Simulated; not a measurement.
AlSiGeN:
```
CELL_PARAMETERS angstrom
      1.47136     0.84949     7.62782
     -1.47136     0.84949     7.62782
      0.00000    -1.69898     7.62782
ATOMIC_POSITIONS crystal
  Al 0.96650 0.96650 0.96650
  N  0.87992 0.87992 0.87992
  Ge 0.50645 0.50645 0.50645
  Si 0.39711 0.39711 0.39711
```

Relaxed with PBEsol. Special points in fractions of this cell's reciprocal vectors: Γ (0.000, 0.000, 0.000); T (0.500, 0.500, 0.500); H2 (0.825, 0.175, 0.500); H0 (0.500, -0.175, 0.175); L (0.500, 0.000, 0.000); S0 (0.337, -0.337, 0.000); S2 (0.663, 0.000, 0.337); F (0.500, 0.000, 0.500).

Problem. List the band energies nearest the Fermi level at these points for plane-wave PAW PBEsol.

Solution. In eV from the Fermi level; about four levels below and three above (degenerate sets whole), none deeper than 8.9 eV; points with the same levels are listed once.

```json
[
 {"k": "Γ", "below": "-5.15 -4.63 -3.11 -3.11", "above": "2.23 3.33 6.57 6.57"},
 {"k": "T", "below": "-3.11 -3.11 -1.36 -0.19", "above": "4.20 6.47 6.47"},
 {"k": "H2", "below": "-3.24 -2.96 -0.43 -0.03", "above": "1.42 2.88 4.17"},
 {"k": "L", "below": "-5.29 -4.74 -4.47 -0.67", "above": "0.41 0.95 2.39"},
 {"k": "S0", "below": "-3.62 -3.27 -2.98 -0.48", "above": "0.30 1.08 3.16"},
 {"k": "F", "below": "-4.74 -3.34 -2.18 -0.96", "above": "2.38 3.53 3.77"}
]
```

Space group R3m. The start of the workflow was typed in or built on a structure type; neither database checked (COD, Materials Project) lists it. Whether it is the stable phase at ambient conditions was not checked. The cell was relaxed with PBEsol under the symmetry of its start; its stability against distortions is not shown here. Scalar-relativistic: spin–orbit coupling is off unless named, which matters more the heavier the elements.

Potentials: the earlier of the program's two PAW sets. The files were generated under PBE; for other functionals the program regenerates the frozen cores, and for LDA and PBEsol the local potential too.
